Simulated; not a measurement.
LaN (rock salt)

```
CELL_PARAMETERS angstrom
      0.00000     2.65522     2.65522
      2.65522     0.00000     2.65522
      2.65522     2.65522     0.00000
ATOMIC_POSITIONS crystal
  La 0.50000 0.50000 0.50000
  N  0.00000 0.00000 0.00000
```

This relaxed cell (volume V₀) is scaled evenly in all directions, its shape held. Symmetry pins the atoms to their sites.

Level of theory: PBE (plane waves to 420 eV, PAW, scalar-relativistic). k mesh 15×15×15 (Γ-centred), Fermi-Dirac smearing 0.05 eV. Energies are smeared free energies. At this level the bands of LaN touch or barely overlap. LaN is run without spin polarisation. LaN was relaxed with its symmetry unable to fall. The relaxation of LaN began in P3_121 and ended in this group. The zero of ΔE is the relaxed starting cell.

Problem. Give the computed ΔE (eV/atom) at V/V₀ = 0.940, 0.964, 0.976, 1.024, 1.036, 1.060.

Solution. 
```tsv
V/V₀	ΔE (eV/atom)
0.940	0.028
0.964	0.010
0.976	0.004
1.024	0.004
1.036	0.009
1.060	0.023
```

(A scan under strain: stresses follow from slopes of the energy per volume, elastic moduli from its curvatures.)
